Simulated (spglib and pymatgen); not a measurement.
# Be$_{2}$B in Fm-3m

```cif
data_B4Be8
_chemical_formula_sum 'Be8 B4'
_space_group_name_H-M_alt 'Fm-3m'
_space_group_IT_number 225
_space_group_name_Hall '-F 4 2 3'
_cell_length_a 4.57376
_cell_length_b 4.57376
_cell_length_c 4.57376
_cell_angle_alpha 90.000
_cell_angle_beta 90.000
_cell_angle_gamma 90.000
loop_
_atom_site_label
_atom_site_type_symbol
_atom_site_symmetry_multiplicity
_atom_site_Wyckoff_symbol
_atom_site_fract_x
_atom_site_fract_y
_atom_site_fract_z
_atom_site_occupancy
Be1 Be 8 c 0.25000 0.25000 0.25000 1
B1 B 4 a 0.00000 0.00000 0.00000 1
```

### Question
Decompose the zone-centre vibrations into irreducible representations and say which are IR or Raman active.

### Answer
Point group m-3m, 3 atoms in the primitive cell, 9 modes. Γ = T2g + 2T1u. Acoustic: T1u. IR active: T1u. Raman active: T2g. Silent: none. (Labels as in phonopy's character tables, standard setting.)

Structure: Materials Project mp-1432, relaxed with DFT. (spglib and pymatgen; tolerance 0.01 Å.)
